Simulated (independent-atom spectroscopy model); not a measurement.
## BaSrLaWO₆: microprobe k-ratios

Material: BaSrLaWO₆, density 6.691 g/cm³ (from a DFT-relaxed cell). k-ratios are calculated against notional pure-element standards by Monte Carlo with 8000 tracks; absorption is included, secondary fluorescence is not, and H to Be give no line. Absorption of lines under 1 keV comes from tables that are poor there, so their k-ratios are uncertain by tens of per cent; lines near an edge of the matrix are ill-defined too.

Beam 20 keV at normal incidence, take-off angle 52.5°.

```tsv
line	mass share (%)	k-ratio	k / mass fraction	escaping fraction	mean depth (nm)
Ba Lα	21.3	0.191	0.90	0.87	380
Sr Lα	13.6	0.102	0.75	0.56	430
La Lα	21.6	0.196	0.91	0.89	370
W Lα	28.6	0.249	0.87	0.95	300
O Kα	14.9	0.0695	0.47	0.21	460
```

Run: 0.94 s of CPU time on 1 thread of Intel(R) Xeon(R) Processor @ 2.60GHz (shared host), peak memory 0.87 GiB. The time includes the standards where they had not yet been cached.
